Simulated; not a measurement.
Total density of states per atom from the unnamed program at the LDA level (PAW), in 0.25 eV bins, energy from the Fermi level:

```
E (eV) | states/eV/atom
    -7.85 | ########## 0.39
    -7.60 | ###### 0.23
    -7.35 | #### 0.15
    -7.10 | # 0.05
    -6.85 |  0.00
    -6.60 | #### 0.15
    -6.35 | ####### 0.27
    -6.10 | ############# 0.51
    -5.85 | ############# 0.52
    -5.60 | ############## 0.55
    -5.35 | ############# 0.52
    -5.10 | ############# 0.53
    -4.85 | ############### 0.61
    -4.60 | ########## 0.42
    -4.35 | ################ 0.66
    -4.10 | ######################### 1.02
    -3.85 | ######################### 1.04
    -3.60 | ########################## 1.08
    -3.35 | ###################### 0.91
    -3.10 | ############################## 1.22
    -2.85 | ######################### 1.00
    -2.60 | ##################### 0.86
    -2.35 | ################### 0.79
    -2.10 | ################## 0.73
    -1.85 | ################## 0.72
    -1.60 | ############# 0.54
    -1.35 | ####### 0.27
    -1.10 | ####### 0.30
    -0.85 | ######### 0.38
    -0.60 | ######### 0.35
    -0.35 | ############ 0.50
    -0.10 | ############## 0.58
     0.15 | ################ 0.64
     0.40 | #################### 0.80
     0.65 | ################# 0.69
     0.90 | ################## 0.72
     1.15 | ######################### 1.01
     1.40 | #################### 0.80
     1.65 | ############### 0.60
     1.90 | ############### 0.61
     2.15 | ################# 0.68
     2.40 | ################# 0.71
     2.65 | ################## 0.72
     2.90 | ################## 0.74
     3.15 | ################ 0.65
     3.40 | ################ 0.64
     3.65 | ############ 0.47
     3.90 | ######### 0.36
     4.15 | ###### 0.23
     4.40 | ###### 0.24
     4.65 | ###### 0.24
```

**Question.** Pick the material that matches.
(A) HfSi2, MoSi2 or CaC2 type
(B) GePd, P6/mmm (Pd on 3f, Ge on 1a, Ge on 2d)
(C) SiB2Mo5, I4/mcm (Mo on 16l, Mo on 4c, B on 8h, Si on 4a)
(D) SrTiO3, cubic perovskite

**Answer.** C, SiB2Mo5, I4/mcm (Mo on 16l, Mo on 4c, B on 8h, Si on 4a). Within 0.5 eV of the Fermi level: Mo 4d 89 %. Projections are on Löwdin-orthogonalised atomic valence shells; empty p or d shells of many metals are not among them.

The workflow started from an entry of the Crystallography Open Database (COD). Its standing as an ambient phase is unchecked. The cell was relaxed with LDA under the symmetry of its start; its stability against distortions is not shown here. No spin polarisation was allowed. Spin–orbit coupling is left out wherever it is not named.

Potentials: the later of the program's two PAW sets.
